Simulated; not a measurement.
An input:

Input:
```yaml
crystal:
  lattice:
    - [0.0, 2.9644945528, 2.9644945528]
    - [2.9644945528, 0.0, 2.9644945528]
    - [2.9644945528, 2.9644945528, 0.0]
  atoms:
    - { symbol: Sr, position: [0.0, 0.0, 0.0] }
kpoints:
  mp_grid: { grid: [12, 12, 12] }
  band_path:
    path:
      - [[0.0, 0.0, 0.0], [0.5, 0.0, 0.5], [0.625, 0.25, 0.625]]  # Γ-X-U
      - [[0.375, 0.375, 0.75], [0.0, 0.0, 0.0], [0.5, 0.5, 0.5], [0.5, 0.25, 0.75], [0.5, 0.0, 0.5]]  # K-Γ-L-W-X
    npoints: 18
basis: { xc_grid: 2 }
hamiltonian:
  xc: pbe
  dispersion: d3bj
  pseudopotentials: { kind: paw }
scf:
  n_extra_bands: 8
  convergence: { dr2_threshold: 0.0000000001 }
  occupations: { method: gaussian, width: 0.1 }
checkpoint: { write: metal.run }
output:
  forces: true
  stress: true
  eigenvalues: true
  cutoff_correction: 700 eV
  dos:
    e_range: [-15.0, 12.0]
    de: 0.05
    nscf_kmesh: { grid: [18, 18, 18] }
    projected: { site_lists: { cell: [Sr] } }
```

### Question
How many symmetry operations and irreducible k-points will the run report?

### Answer
48 operations, 72 of 1728 k-points.

### Question
With a cutoff of 420 eV, how many plane waves at Γ?

### Answer
965.

It took around 12 core-seconds (rough) on shared server cores.

Space group Fm-3m (fcc (Cu type)). The cell was relaxed with PBE+D3(BJ) under the symmetry of its start. The pairwise dispersion correction was not fitted to metals.

Potentials: the later of the program's two PAW sets.

The program is a plane-wave DFT code.
